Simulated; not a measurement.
**Structure search for BeAgB**

Computed with DFT PBE, scalar-relativistic, plane waves, PAW. Settings: cutoff 420 eV, Γ-centred meshes spaced at most about 0.3 Å⁻¹, and about 0.25 Å⁻¹ or finer for metals (2π included), Gaussian smearing. No spin polarisation.

Formation energies are uncorrected and refer to the elements' standard structures at the same level.

These are static total energies at zero pressure. Larger cells and other orderings weren't all tried, so the list isn't exhaustive.

Invented guesses were relaxed alike, and ends that match in structure were merged. ΔE counts from the first row. Coordination counts B atoms around Ag and Be (those within 1.25 times the shortest such distance or 1.15 times the sum of covalent radii, 1.27 where that leaves under three; a plus sign parts nearer from farther groups; the shortest distance is added where it exceeds 1.18 times the sum of covalent radii; a slash parts the counts of unlike sites). The ends were matched against large subsets of the Crystallography Open Database and the Materials Project, so a missing match doesn't prove that a structure is unreported.

| # | reached from | type and space group | atoms | Å³/atom | coordination | ΔE (meV/atom) | gap on mesh (eV) | in databases |
| --- | --- | --- | --- | --- | --- | --- | --- | --- |
| 1 | a relaxed cell, shaken at random and relaxed again | Amm2 (No. 38) | 6 | 11.3 | Be 3/2+4, Ag 2/2 from 2.8 Å | 0 | 0.00 | no match |
| 2 | SiPAu type (R3m) | R3m (No. 160) | 3 | 12.9 | Be 1, Ag 1 | 893 | 0.00 | no match |
| 3 | random cell | Fd-3m (No. 227) | 12 | 17.3 | Be 4/12 from 3.9 Å, Ag 6 from 3.3 Å | 1510 | 0.00 | no match |

The lowest: Space group Amm2 (No. 38), orthorhombic, a = 3.026 Å, b = 3.499 Å, c = 12.831 Å. Be on its first site has 3 B at 2.01–2.04 Å, 2 Be at 2.20 Å, 4 Ag at 2.47 Å and 1 Ag at 2.65 Å; around Be on its second site lie 2 B at 1.89 Å, 2 Be at 2.20 Å, 4 B at 2.31 Å, 1 Ag at 2.43 Å and 2 Ag at 2.67 Å; Ag on its first site is surrounded by 4 Be at 2.47 Å, 2 Be at 2.67 Å, 2 B at 2.80 Å and 6 Ag at 2.93–3.03 Å; Ag on its second site is surrounded by 1 Be at 2.43 Å, 2 B at 2.45 Å, 1 Be at 2.65 Å and 6 Ag at 2.93–3.03 Å; B on its first site is surrounded by 2 B at 1.68 Å, 2 Be at 1.89 Å, 1 Be at 2.04 Å and 2 Ag at 2.45 Å; 1 more site not described. Its energy over the elements is +0.24 eV/atom. A positive value: parting into the elements would lower its energy. An observed structure of this formula, if there is one, may be missing.

```xyz
6
Lattice="3.0264 0.0000 0.0000 0.0000 1.7497 6.4156 0.0000 -1.7497 6.4156" Properties=species:S:1:pos:R:3 pbc="T T T"
Be    0.0000    0.0000   11.4891
Be    0.0000    0.0000    6.4077
Ag    1.5132    0.0000    4.2118
Ag    0.0000    0.0000    8.8346
B     0.0000    0.0000    0.7025
B     1.5132    0.0000   12.8134
```

The second: Space group R3m (No. 160), trigonal, a = 2.730 Å, c = 18.023 Å. Be is surrounded by 1 B at 1.85 Å, 3 Ag at 2.54 Å and 6 Be at 2.73 Å; Ag has 1 B at 2.17 Å, 3 Be at 2.54 Å and 6 Ag at 2.73 Å; around B lie 1 Be at 1.85 Å and 1 Ag at 2.17 Å. Counting B atoms around Ag and Be, the first has Be 3/2+4, Ag 2/2 from 2.8 Å and the second has Be 1, Ag 1. The first holds B–B chains (shortest 1.68 Å); in the second the shortest B–B distance is 2.73 Å. Shaken at random and relaxed again, row 2 falls into row 1, 0.89 eV/atom lower, so it is a saddle point or a shallow minimum. Cells without such a test can be saddle points.

```cif
data_structure
_symmetry_space_group_name_H-M 'P 1'
_symmetry_Int_Tables_number 1
_cell_length_a 6.2110
_cell_length_b 6.2110
_cell_length_c 6.2110
_cell_angle_alpha 25.395
_cell_angle_beta 25.395
_cell_angle_gamma 25.395
_cell_volume 38.79
loop_
_atom_site_label
_atom_site_type_symbol
_atom_site_fract_x
_atom_site_fract_y
_atom_site_fract_z
_atom_site_occupancy
Be1 Be 0.75568 0.75568 0.75568 1
Ag1 Ag 0.97876 0.97876 0.97876 1
B1 B 0.85826 0.85826 0.85826 1
```

Some structure types and database cells were kept out of the candidates from the start, so a known form may be missing.
